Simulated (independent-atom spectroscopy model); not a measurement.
X-ray reflectivity of C / Si

Simulated: specular X-ray reflectivity by Parratt recursion with Névot-Croce roughness and Henke factors; no beam divergence or background; θ is the grazing angle of incidence, not 2θ. Photon energy 8047.8 eV; layers from the top.

```csv
layer,density (g/cm³),thickness (nm),roughness of its top (nm)
C,2.15,6.74,0.18
Si,2.33,substrate,0.25
```

(θ (°), log₁₀ R): (0.100, 0.00), (0.150, -0.01), (0.200, -0.02), (0.250, -0.90), (0.300, -1.54), (0.350, -1.97), (0.400, -2.27), (0.450, -2.50), (0.500, -2.66), (0.550, -2.79), (0.600, -2.91), (0.650, -3.03), (0.700, -3.16), (0.750, -3.29), (0.800, -3.43), (0.850, -3.58), (0.900, -3.73), (0.950, -3.87), (1.000, -3.99), (1.050, -4.08), (1.100, -4.14), (1.150, -4.18), (1.200, -4.22), (1.250, -4.26), (1.300, -4.31), (1.350, -4.37), (1.400, -4.45), (1.450, -4.54), (1.500, -4.64), (1.550, -4.74), (1.600, -4.83), (1.650, -4.91), (1.700, -4.97), (1.750, -5.00), (1.800, -5.02), (1.850, -5.04), (1.900, -5.06), (1.950, -5.09), (2.000, -5.13), (2.050, -5.19), (2.100, -5.25), (2.150, -5.33), (2.200, -5.42), (2.250, -5.49), (2.300, -5.56), (2.350, -5.60), (2.400, -5.63), (2.450, -5.64), (2.500, -5.65), (2.550, -5.66), (2.600, -5.68), (2.650, -5.71), (2.700, -5.76), (2.750, -5.82), (2.800, -5.89), (2.850, -5.96), (2.900, -6.03), (2.950, -6.08), (3.000, -6.12), (3.050, -6.14)

The reflectivity stays below one half from 0.25° on. Away from its ends the grid shows no minima deeper than 0.02 in log₁₀ R, and log₁₀ R is -6.1 at 3.05°.
